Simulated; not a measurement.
Y₂F:
Space group R-3m, hexagonal axes (No. 166); a = 3.6488 Å, b = 3.6488 Å, c = 17.4283 Å, α = 90.00°, β = 90.00°, γ = 120.00°

```json
[
 {"atom": "Y", "site": "6c", "symmetry": "3m", "x": "0.0000", "y": "0.0000", "z": "0.2487"},
 {"atom": "F", "site": "3a", "symmetry": "-3m", "x": "0.0000", "y": "0.0000", "z": "0.0000"}
]
```
(The calculation used a cell of 3 atoms; values per cell refer to that cell.)

Relaxed at zero pressure with the unnamed program at the PBE level (PAW).

Q: The volume is lowered by 6 % and shape and atoms relax at that volume. What pressure results, and how do the axes share the change?

A: 3.8 GPa; a -2.0 %, b -2.0 %, c -2.1 %; the energy rises by 15 meV/atom.

Q: Give the new structure.

A: 
Space group R-3m, hexagonal axes (No. 166); a = b = 3.5753 Å, c = 17.0634 Å, α = β = 90.00°, γ = 120.00°

```
atom  site  symmetry       x       y       z
----  ----  --------  ------  ------  ------
Y       6c        3m  0.0000  0.0000  0.2484
F       3a       -3m  0.0000  0.0000  0.0000
```

The phase is kept; no other phase was compared at this pressure.

The start of the workflow was typed in or built on a structure type; neither database checked (COD, Materials Project) lists it. Whether it is the stable phase at ambient conditions was not checked. Symmetry was held in the PBE relaxation; its stability against distortions is not shown here. The run is not spin-polarised.

Potentials: the earlier of the program's two PAW sets.
